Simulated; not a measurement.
BeS in space group Pnma (No. 62; Be on 4c, S on 4c) at seven volumes, LDA in a plane-wave PAW code, shape and atoms relaxed at each. One row is withheld.

```json
[
 {"V (Å³/atom)": "13.450", "P (GPa)": "5.75", "gap on the k-mesh (eV)": "2.88"},
 {"V (Å³/atom)": "13.893", "P (GPa)": "3.33", "gap on the k-mesh (eV)": "3.07"},
 {"V (Å³/atom)": "14.337", "P (GPa)": "1.44", "gap on the k-mesh (eV)": "3.26"},
 {"V (Å³/atom)": "14.780", "P (GPa)": "0.00", "gap on the k-mesh (eV)": "3.45"},
 {"V (Å³/atom)": "15.224", "P (GPa)": "-1.04", "gap on the k-mesh (eV)": "3.63"},
 {"V (Å³/atom)": "15.667", "P (GPa)": "?", "gap on the k-mesh (eV)": "?"},
 {"V (Å³/atom)": "16.111", "P (GPa)": "-2.64", "gap on the k-mesh (eV)": "3.80"}
]
```

Question: Fit the shown pressures and predict the withheld one.

Answer: P = (3/2)B₀(x^(7/2) − x^(5/2))[1 + (3/4)(B′ − 4)(x − 1)] with x = (V₀/V)^(2/3). Least squares on the six rows gives V₀ = 14.785 Å³/atom, B₀ = 42.6 GPa, B′ = 7.63. At V = 15.667, x = 0.9621 and P = -1.97 GPa. The run itself gave -1.82 GPa.

Question: Do the same for the gap.

Answer: A parabola in y = ln(V/V₀) gives E_g = 3.45 + (5.2)y + (-11)y² eV; at y = 0.0579 that is 3.71 eV. The run gave 3.74 eV.

The start of the workflow was typed in or built on a structure type; neither database checked (COD, Materials Project) lists it. COD files the formula under space group No. 216, so this cell is another polymorph or a model. Its standing as an ambient phase is unchecked. Symmetry was held in the LDA relaxation; phonons on a q-mesh show no instability. The volume moved by 19 % from the start of the relaxation.

Potentials: the later of the program's two PAW sets.
